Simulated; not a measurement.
This cell of LaNbO4 (space group I4_1/a) is off equilibrium:

```yaml
crystal:
  lattice:
    - [-2.66349, 2.66349, 5.65752]
    - [2.66349, -2.66349, 5.65752]
    - [2.66349, 2.66349, -5.65752]
  atoms:
    - { symbol: La, position: [0.00114, 0.00114, 0.00000] }
    - { symbol: La, position: [0.74886, 0.24886, 0.50000] }
    - { symbol: Nb, position: [0.50260, 0.50260, 0.00000] }
    - { symbol: Nb, position: [0.24740, 0.74740, 0.50000] }
    - { symbol: O, position: [0.64660, 0.60315, 0.42000] }
    - { symbol: O, position: [0.30732, 0.40849, 0.40049] }
    - { symbol: O, position: [0.18315, 0.22660, 0.58000] }
    - { symbol: O, position: [0.00800, 0.90683, 0.59951] }
    - { symbol: O, position: [0.10340, 0.64685, 0.08000] }
    - { symbol: O, position: [0.44268, 0.84151, 0.09951] }
    - { symbol: O, position: [0.56685, 0.02340, 0.92000] }
    - { symbol: O, position: [0.74200, 0.34317, 0.90049] }
```

All values below come from LDA (plane waves to 420 eV, PAW, scalar-relativistic). k mesh 7×7×7 (Γ-centred), Fermi-Dirac smearing 0.05 eV. Compression counts positive. LaNbO4 is run without spin polarisation. LaNbO4 was relaxed with its symmetry unable to fall. This is one of several known forms of LaNbO4; the measured ambient cells at hand have space group No. 15.

Task: Predict the force on every atom, in eV/Å.

Result: 
```
atom      Fx      Fy      Fz
----  ------  ------  ------
La1    0.000   0.000  -0.767
La2    0.000   0.000   0.767
Nb3    0.000   0.000  -1.104
Nb4    0.000   0.000   1.104
O5    -0.698   0.195  -0.199
O6     0.425   0.640   0.354
O7     0.698  -0.195  -0.199
O8    -0.425  -0.640   0.354
O9     0.698  -0.195   0.199
O10   -0.425  -0.640  -0.354
O11   -0.698   0.195   0.199
O12    0.425   0.640  -0.354
```

Task: What is the stress tensor (GPa)?

Result: 
```
  -1.20    -0.17     0.00
  -0.17     1.80     0.00
   0.00     0.00     0.97
```
The pressure, a third of the trace, is 0.52 GPa.

(A displaced cell: forces are minus the slopes of the energy, force constants its curvatures, and phonons follow from these.)
